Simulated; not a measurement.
**From formation energies to a reaction energy: ZrGa3As4**

Theory: DFT PBE, scalar-relativistic, plane waves, PAW. Settings: cutoff 420 eV, Γ-centred meshes spaced at most about 0.3 Å⁻¹, and about 0.25 Å⁻¹ or finer for metals (2π included), Gaussian smearing. No spin polarisation.

Energies over the elements count from the elements' standard structures at the same level, with no fitted energy shifts.

All energies are static (0 K, no zero-point motion). The reference form of As is held partly by dispersion forces, which this level lacks.

A trial structure of ZrGa3As4 (reached from: ordered mixture on the cation sites of rock salt; relaxed: space group Pm-3m (No. 221), a = 5.471 Å) has a formation energy of -0.238 eV/atom. At its composition the lowest mixture among the elements and 16 reference phases computed alike (others may be missing) consists of these:

```csv
phase,source,ΔE_f (eV/atom)
GaAs (F-43m),COD,-0.352
ZrAs (P6_3/mmc),Materials Project,-1.167
```

**Question.** Write the balanced decomposition and find its energy per atom, per formula unit and per mole of formula units.

**Answer.** Balancing Zr, Ga and As gives ZrGa3As4 → 3 GaAs + ZrAs. The left side holds 8 atoms, and the products take 6/8 (GaAs) and 2/8 (ZrAs) of them. The mixture therefore lies at 6/8 × (-0.352) + 2/8 × (-1.167) = -0.556 eV/atom. The reaction energy is -0.556 − (-0.238) = -0.318 eV/atom. Times 8 atoms that is -2.544 eV per ZrGa3As4, and times 96.485 it is -245 kJ per mole of ZrGa3As4. Decomposition is downhill, so the trial structure is unstable against this mixture.
